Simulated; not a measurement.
A run. Input:

Input:
```yaml
crystal:
  lattice:
    - [4.1433075872, 0.0, 0.0]
    - [0.0, 4.1433075872, 0.0]
    - [0.0, 0.0, 4.1433075872]
  atoms:
    - { symbol: B, position: [0.1956748506, 0.5, 0.5] }
    - { symbol: B, position: [0.8043251494, 0.5, 0.5] }
    - { symbol: B, position: [0.5, 0.1956748506, 0.5] }
    - { symbol: B, position: [0.5, 0.8043251494, 0.5] }
    - { symbol: B, position: [0.5, 0.5, 0.1956748506] }
    - { symbol: B, position: [0.5, 0.5, 0.8043251494] }
kpoints:
  mp_grid: { grid: [10, 10, 10] }
basis: { xc_grid: 2 }
hamiltonian:
  xc: pbesol
  pseudopotentials: { kind: paw }
scf:
  occupations: { method: gaussian, width: 0.05 }
relax:
  f_tol: 0.002
  max_steps: 60
  cell: { stress_tol: 0.03 }
output: { eigenvalues: true }
```

Output (shortened):

```
Pseudopotential: B, paw, valence charge 3
Functional definition: PBEsol
Crystal: 6 atoms, lattice volume = 71.128 Å³
Basis set: ecut = 420 eV, 1357 PW (Γ), exchange–correlation on 60×60×60 points (8 copies of the dense FFT grid, shifted against one another)
Bands: 15, of which v1, the nominal top of the filled ones, is band 9 counted from 1 (8 counted from 0)
Symmetry: 48 space group operations
Space group: Pm-3m (ITA 221), of the structure as read, at distance tolerance 4.1e-5 Å
k-points: 56 of 1000
SCF iter   1: F=—  HF=-912.447216 eV  |F-HF|=—  |Δ(HF+E_count)|=         —  Δρ=3.80e-3  dr2=1.31e-2  ethr=1.77e-3  ⟨swp⟩=6.2  Hψ=5195  notcnv=0  defer=6
preconditioner: auto → LDOS
SCF iter   2: F=—  HF=-912.445923 eV  |F-HF|=—  |Δ(HF+E_count)|=   1.29e-3  Δρ=1.25e-3  dr2=6.56e-4  ethr=7.30e-5  ⟨swp⟩=2.7  Hψ=1921  notcnv=0  defer=63
SCF iter   3: F=—  HF=-912.446259 eV  |F-HF|=—  |Δ(HF+E_count)|=   3.35e-4  Δρ=2.30e-4  dr2=3.64e-5  ethr=3.65e-6  ⟨swp⟩=2.6  Hψ=1323  notcnv=0  defer=63
SCF iter   4: F=—  HF=-912.446293 eV  |F-HF|=—  |Δ(HF+E_count)|=   3.48e-5  Δρ=6.65e-5  dr2=8.41e-7  ethr=2.02e-7  ⟨swp⟩=2.2  Hψ=1207  notcnv=0  defer=63
iter 5 did not close the SCF: its close was put off for the readings that it lacked (scf_convergence_deferred on its scf_iter line)
SCF iter   5: F=-912.446295 eV  HF=-912.446295 eV  |F-HF|=5.70e-8  |Δ(HF+E_count)|=   1.25e-6  Δρ=1.51e-5  dr2=5.17e-8  ethr=4.67e-9  ⟨swp⟩=2.3  Hψ=1217  notcnv=0  defer=63
SCF iter   6: F=-912.446295 eV  HF=-912.446295 eV  |F-HF|=4.34e-10  |Δ(HF+E_count)|=   6.88e-8  Δρ=8.98e-7  dr2=2.51e-10  ethr=2.87e-10  ⟨swp⟩=7.2  Hψ=3912  notcnv=0
SCF 1 converged in 6 iterations: F = -912.446295 eV  dr2 = 2.51e-10
relax step   1: F+E_penalty+E_count = -912.44629464 eV  Δ(F+E_penalty+E_count) = +0.000e0 eV  max|allowed force component| = 9.687e-2 eV/Å  Δτ_max = 0.0000 Å  P = +0.148 GPa  Ω = 71.128 Å³  (6 SCF iters, dr2 threshold 1.00e-7 eV, accepted)
Crystal: 6 atoms, lattice volume = 71.132 Å³
iter 1 solved again at ethr=3.19e-7 eV; its pass at ethr=3.10e-3 eV (dr2=5.75e-5 eV) is discarded
SCF iter   1: F=—  HF=-912.446592 eV  |F-HF|=—  |Δ(HF+E_count)|=         —  Δρ=2.82e-4  dr2=6.56e-5  ethr=3.19e-7  ⟨swp⟩=1.1  Hψ=4984  notcnv=0
preconditioner: auto → LDOS
SCF iter   2: F=—  HF=-912.446589 eV  |F-HF|=—  |Δ(HF+E_count)|=   3.01e-6  Δρ=1.52e-4  dr2=3.58e-6  ethr=3.19e-7  ⟨swp⟩=2.2  Hψ=1250  notcnv=0
SCF iter   3: F=-912.446598 eV  HF=-912.446598 eV  |F-HF|=2.02e-8  |Δ(HF+E_count)|=   9.27e-6  Δρ=3.81e-5  dr2=5.10e-7  ethr=3.26e-9  ⟨swp⟩=6.3  Hψ=4412  notcnv=0
SCF 2 converged in 3 iterations: F = -912.446598 eV  dr2 = 5.10e-7
relax step   2: F+E_penalty+E_count = -912.44659780 eV  Δ(F+E_penalty+E_count) = -3.032e-4 eV  max|allowed force component| = 5.022e-2 eV/Å  Δτ_max = 0.0007 Å  P = +0.120 GPa  Ω = 71.132 Å³  energy of the carried Pulay correction = -5.254e-6 eV  (3 SCF iters, …
Crystal: 6 atoms, lattice volume = 71.189 Å³
iter 1 solved again at ethr=5.77e-7 eV; its pass at ethr=3.10e-3 eV (dr2=1.04e-4 eV) is discarded
SCF iter   1: F=—  HF=-912.446658 eV  |F-HF|=—  |Δ(HF+E_count)|=         —  Δρ=3.18e-4  dr2=1.16e-4  ethr=5.77e-7  ⟨swp⟩=1.1  Hψ=5016  notcnv=0
preconditioner: auto → LDOS
SCF iter   2: F=—  HF=-912.446633 eV  |F-HF|=—  |Δ(HF+E_count)|=   2.55e-5  Δρ=1.78e-4  dr2=5.38e-6  ethr=5.77e-7  ⟨swp⟩=2.1  Hψ=1262  notcnv=0
SCF iter   3: F=—  HF=-912.446645 eV  |F-HF|=—  |Δ(HF+E_count)|=   1.23e-5  Δρ=4.47e-5  dr2=8.04e-7  ethr=2.99e-8  ⟨swp⟩=2.2  Hψ=1214  notcnv=0
SCF iter   4: F=-912.446645 eV  HF=-912.446645 eV  |F-HF|=2.46e-9  |Δ(HF+E_count)|=   1.20e-7  Δρ=5.44e-6  dr2=5.77e-9  ethr=8.76e-10  ⟨swp⟩=6.5  Hψ=4280  notcnv=0
SCF 3 converged in 4 iterations: F = -912.446645 eV  dr2 = 5.77e-9
relax step   3: F+E_penalty+E_count = -912.44664514 eV  Δ(F+E_penalty+E_count) = -4.734e-5 eV  max|allowed force component| = 2.249e-3 eV/Å  Δτ_max = 0.0007 Å  P = -0.008 GPa  Ω = 71.189 Å³  energy of the carried Pulay correction = -7.994e-5 eV  (4 SCF iters, …
Crystal: 6 atoms, lattice volume = 71.185 Å³
iter 1 solved again at ethr=1.32e-9 eV; its pass at ethr=3.10e-3 eV (dr2=2.38e-7 eV) is discarded
SCF iter   1: F=—  HF=-912.446619 eV  |F-HF|=—  |Δ(HF+E_count)|=         —  Δρ=1.41e-5  dr2=2.99e-7  ethr=1.32e-9  ⟨swp⟩=2.2  Hψ=5443  notcnv=0
preconditioner: auto → LDOS
SCF iter   2: F=—  HF=-912.446651 eV  |F-HF|=—  |Δ(HF+E_count)|=   3.15e-5  Δρ=6.80e-6  dr2=8.73e-9  ethr=1.32e-9  ⟨swp⟩=2.1  Hψ=1277  notcnv=0
SCF iter   3: F=—  HF=-912.446651 eV  |F-HF|=—  |Δ(HF+E_count)|=   1.65e-8  Δρ=1.25e-6  dr2=1.15e-9  ethr=1.76e-12  ⟨swp⟩=6.0  Hψ=3873  notcnv=0
SCF iter   4: F=-912.446651 eV  HF=-912.446651 eV  |F-HF|=1.34e-11  |Δ(HF+E_count)|=  1.08e-10  Δρ=3.07e-7  dr2=1.72e-11  ethr=1.76e-12  ⟨swp⟩=4.5  Hψ=2604  notcnv=0
SCF 4 converged in 4 iterations: F = -912.446651 eV  dr2 = 1.72e-11
relax step   4: F+E_penalty+E_count = -912.44665086 eV  Δ(F+E_penalty+E_count) = -5.721e-6 eV  max|allowed force component| = 8.102e-5 eV/Å  Δτ_max = 0.0000 Å  P = +0.000 GPa  Ω = 71.185 Å³  energy of the carried Pulay correction = -7.453e-5 eV  (4 SCF iters, …
Crystal: 6 atoms, lattice volume = 71.185 Å³
iter 1 solved again at ethr=1.64e-7 eV; its pass at ethr=3.10e-3 eV (dr2=2.95e-5 eV) is discarded
SCF iter   1: F=—  HF=-912.446691 eV  |F-HF|=—  |Δ(HF+E_count)|=         —  Δρ=2.05e-6  dr2=3.31e-10  ethr=1.64e-7  ⟨swp⟩=3.2  Hψ=7508  notcnv=0
preconditioner: auto → LDOS
SCF iter   2: F=—  HF=-912.446723 eV  |F-HF|=—  |Δ(HF+E_count)|=   3.16e-5  Δρ=2.84e-7  dr2=4.00e-11  ethr=1.84e-12  ⟨swp⟩=3.5  Hψ=1959  notcnv=0
SCF iter   3: F=-912.446723 eV  HF=-912.446723 eV  |F-HF|=5.12e-12  |Δ(HF+E_count)|=  8.53e-12  Δρ=1.06e-7  dr2=2.59e-12  ethr=1.00e-12  ⟨swp⟩=7.6  Hψ=4204  notcnv=0
SCF 5 converged in 3 iterations: F = -912.446723 eV  dr2 = 2.59e-12
relax step   5: F+E_penalty+E_count = -912.44672299 eV  Δ(F+E_penalty+E_count) = -7.213e-5 eV  max|allowed force component| = 1.070e-4 eV/Å  Δτ_max = 0.0000 Å  P = +0.001 GPa  Ω = 71.185 Å³  stress off target by 8.97e-4 GPa  SCF on the basis re-selected at …
basis re-selected at this cell: Δ(F+E_penalty+E_count) = -7.213e-5 eV, ΔP = +0.001 GPa vs the last step
the relaxation is at rest under the 48 symmetry operations that the run kept from its start: a minimum is not shown …
SCF converged after 3 iterations
Stability not checked: this state was not tested for a lower state beside it, because too few of the mixer's solves of this state at the end of the SCF gave a …
Free energy (F): -912.446723 eV
Harris-Foulkes:  -912.446723 eV  (|F-HF|=5.12e-12)
Internal energy: -912.443050 eV  (E = F + TS)
E sigma→0 (E₀):  -912.444886 eV
Entropy (-TS):   -0.003673 eV (-0.612 meV/atom)
Fermi energy:    1.999220 eV
--- Per-component energies (eV) ---
  E_band       = -41.183426
  E_kinetic    = 285.199010
  E_local      = -471.610635  (includes V_loc(G=0)·N_el)
  E_nonlocal   = 73.548543
  E_hartree    = 155.448285
  E_xc         = -187.618530
  E_vxc        = -222.760064  (∫ρ·V_xc dr)
  E_paw        = -453.095498  (= ΣΔE_a)
  E_vpaw       = -16.456849  (= ΣTr[D̂ρ^β])
  E_aug_tail   = -0.000017  (compensation charges beyond the density's cutoff)
  E_ewald      = -314.402474
  E_core_change = 0.088266  (= ΣΔE_core)
  E_smearing   = -0.003673  (= −TS)
  E_closure    = 0.000000  (closes the sum)
  Σ components = -912.446723   (vs F -912.446723, Δ=0.00e0)
  [band-id]    e_kinetic+e_local+e_nonlocal+2·e_hartree+e_vxc+e_vpaw+e_augmentation_tail = -41.183441   (vs E_band -41.183426, Δ=-1.49e-5)
--- Forces (eV/Å), atoms counted from 1 ---
  atom   1  B      0.00010701     0.00000000     0.00000000
  atom   2  B     -0.00010701     0.00000000     0.00000000
  atom   3  B      0.00000000     0.00010701     0.00000000
  atom   4  B      0.00000000    -0.00010701     0.00000000
  atom   5  B      0.00000000     0.00000000     0.00010701
  atom   6  B      0.00000000     0.00000000    -0.00010701
  max |Σ_I F_I| component: 2.90e-18 eV/Å
--- Stress (GPa, compression-positive) ---
        0.000897       0.000000       0.000000
        0.000000       0.000897       0.000000
        0.000000       0.000000       0.000897
  P = ⅓ Tr σ = 0.0009 GPa (0.009 kbar)
--- Band table (eV; the first three rows and the last of 56) ---
  k-point 0: bands = ["-10.9172", "-3.0352", "-3.0352", "-3.0352", "-2.9446", "-1.5366", "-1.5366", "3.7387", "3.7387", "3.7387", "6.6187", "6.6187", "6.6187", "10.2143", "11.0716"]
  k-point 1: bands = ["-10.8933", "-3.6858", "-2.9937", "-2.9937", "-2.6290", "-1.5218", "-1.1139", "3.4130", "3.4130", "3.7468", "6.4921", "6.9201", "6.9201", "9.8207", "11.2614"]
  k-point 2: bands = ["-10.8281", "-4.4118", "-2.8781", "-2.8781", "-2.5230", "-1.4824", "-0.2496", "2.7456", "2.7456", "3.7684", "6.1877", "7.4925", "7.4925", "9.2666", "11.8467"]
  k-point 55: bands = ["-10.1608", "-4.6538", "-4.6538", "-4.6538", "-0.4437", "-0.4437", "-0.4437", "2.1526", "2.1526", "2.1526", "9.0788", "10.2850", "11.4617", "11.4617", "11.4617"]
--- Relaxed structure (4 steps of the walk, 4 accepted, 1 SCFs on fresh bases) ---
  F+E_penalty+E_count = -912.44672299 eV   max|allowed force component| = 1.070e-4 eV/Å   (the final SCF, on the basis selected at the relaxed cell)
  cell:  # Å, volume = 71.1853 Å³
    - [4.144417843345662, 0.0, 0.0]
    - [0.0, 4.144417843345662, 0.0]
    - [0.0, 0.0, 4.144417843345662]
  atoms:
    - { symbol: B, position: [0.19533903303875122, 0.5000000000000001, 0.5000000000000001] }
    - { symbol: B, position: [0.804660966961249, 0.5000000000000001, 0.5000000000000001] }
    - { symbol: B, position: [0.5000000000000001, 0.19533903303875122, 0.5000000000000001] }
    - { symbol: B, position: [0.5000000000000001, 0.804660966961249, 0.5000000000000001] }
    - { symbol: B, position: [0.5000000000000001, 0.5000000000000001, 0.19533903303875122] }
    - { symbol: B, position: [0.5000000000000001, 0.5000000000000001, 0.804660966961249] }
```

Cost: around 23 core-seconds (rough) on shared cores.

The start of the workflow was typed in or built on a structure type; neither database checked (COD, Materials Project) lists it. It is not the phase usual at ambient conditions (space group No. 166). The PBEsol relaxation kept the symmetry of its start; whether a distortion lowers the energy is not shown.

Potentials: the later of the program's two PAW sets.

The program is a plane-wave DFT code.
